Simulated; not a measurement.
BRu (CsCl type, space group No. 221) at seven volumes, PBEsol (plane waves, PAW), scaled uniformly. One row is withheld.

| V (Å³/atom) | P (GPa) |
|---|---|
| 8.674 | 40.67 |
| 8.960 | 24.87 |
| 9.246 | 11.43 |
| 9.532 | 0.00 |
| 9.818 | ? |
| 10.104 | -17.90 |
| 10.390 | -24.78 |

Question: Fit the shown pressures and predict the withheld one.

Answer: Third-order Birch–Murnaghan: P = (3/2)B₀(x^(7/2) − x^(5/2))[1 + (3/4)(B′ − 4)(x − 1)] with x = (V₀/V)^(2/3). Least squares on the six rows gives V₀ = 9.533 Å³/atom, B₀ = 349.1 GPa, B′ = 4.46. At V = 9.818, x = 0.9806 and P = -9.63 GPa. The run itself gave -9.70 GPa.

Space group Pm-3m (CsCl type). A made-up cell: these elements were put on the sites of a structure type; neither database checked (COD, Materials Project) lists it. Its standing as an ambient phase is unchecked. The PBEsol relaxation kept the symmetry of its start; whether a distortion lowers the energy is not shown. No spin polarisation was allowed.

Potentials: the earlier of the program's two PAW sets. The files were generated under PBE; for other functionals the program regenerates the frozen cores, and for LDA and PBEsol the local potential too.
